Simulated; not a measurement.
## Structure search: one CoSn₂ candidate

The calculation used DFT PBE, scalar-relativistic, plane waves, PAW. Cutoff 420 eV, Gaussian smearing, Γ-centred meshes. Cell and atoms relax first on a coarse mesh and then on a finer one. In between, the cell is made exact in the group found at 0.06 Å. In metals the finer mesh still leaves noise of several meV/atom or more. The steps can't lower the symmetry of their start, moments included. Collinear spin, starting moments -3 3 0 0 0 0 μB in the order of the atoms; they died out on the coarse mesh, so the last step has no spin.

The cell of CoSn₂ is invented: random cell by space group and Wyckoff sites (I4mm, No. 107). The dimensions are guesses.

```
Co Sn
1.0
    -2.68565    2.68565    5.38524
     2.68565   -2.68565    5.38524
     2.68565    2.68565   -5.38524
Co Sn
2 4
Direct
  0.34235 0.34235 0.00000
  0.97907 0.97907 0.00000
  0.89159 0.89159 0.57568
  0.31591 0.31591 0.42432
  0.89159 0.31591 0.00000
  0.31591 0.89159 0.00000
```

Energies over the elements count from the elements' standard structures at the same level, with no fitted energy shifts. The references include grey tin.

Q: Where does the relaxation end?

A: The symmetry goes from I4mm (No. 107) to I4/mmm (No. 139). The volume per atom shrinks by 20.7 %, from 25.9 to 20.5 Å³. The shortest distance goes from 2.10 Å (Co–Sn) to 2.66 Å (Co–Sn). The energy falls by about 2.9 eV/atom (the start's value is from the coarse mesh). The end is written in a standard setting, so origin, axes and order of atoms can differ from the start's. Conventional cell: a = 6.177 Å, c = 6.455 Å. Around Co lie 8 Sn at 2.66–2.79 Å and 1 Co at 2.77 Å; Sn is surrounded by 4 Co at 2.66–2.79 Å, 2 Sn at 2.96 Å and 4 Sn at 3.21–3.23 Å.

```
Co Sn
1.0
    -3.08846    3.08846    3.22729
     3.08846   -3.08846    3.22729
     3.08846    3.08846   -3.22729
Co Sn
2 4
Cartesian
  0.0000 0.0000 1.3838
  0.0000 0.0000 5.0707
  1.4820 1.4820 3.2273
  1.6065 1.6065 0.0000
  -1.4820 1.4820 3.2273
  1.4820 -1.4820 3.2273
```

Q: How does it come out in energy, and is it a metal?

A:

- Energy over the elements: +0.17 eV/atom
- Gap on the 8×8×8 mesh of the 6-atom cell: 0 eV (a metal)

It can't be a ground state, since the elements alone are lower.

The last run used Gaussian smearing of 0.10 eV. Trial moments died out on the coarse mesh, so the last step has no spin; another magnetic start might hold. A later test with randomly moved atoms led to a structure 206 meV/atom lower, so this end is a saddle point or a shallow minimum.

Wall-clock times with 6 atoms in the input, where recorded: PBE single point, 8.6 s; PBE cell relaxation (2 runs), 17 s to 1.8 min each. They ran on 4 threads of Intel Xeon Platinum 8488C (Sapphire Rapids). Launch command: `dft run input.yaml --threads 4 --pin off --max-ram 8192MiB --backend cpu --events-out ev --progress --plain --runs-dir out`. This isn't a like-for-like benchmark. The hosts were shared, so the times are rough. The program was a development build.
